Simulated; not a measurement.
MgTl:
Space group Pm-3m (No. 221); a = 3.695 Å, b = 3.695 Å, c = 3.695 Å, α = 90.00°, β = 90.00°, γ = 90.00°

```tsv
atom	site	symmetry	x	y	z
Mg	1a	m-3m	0.0000	0.0000	0.0000
Tl	1b	m-3m	0.5000	0.5000	0.5000
```

This is the PBE-relaxed structure.

Problem. All from PBE (plane waves, PAW), unless another level is named. Estimate the density of states at the Fermi level.

Solution. 0.38 states/eV per atom (mean over ±0.08 eV).

Problem. Next, the formation energy from the elements (no fitted shifts)?

Solution. -0.038 eV/atom.

The workflow started from a Materials Project entry (that database holds measured and hypothetical structures alike); the Crystallography Open Database files this formula in space group No. 221, but the cells were not matched. Its standing as an ambient phase is unchecked. Symmetry was held in the PBE relaxation; whether a distortion lowers the energy is not shown. The references are the lowest solids computed at this level, not always the standard phases. Spin–orbit coupling is left out wherever it is not named.

Potentials: the later of the program's two PAW sets.
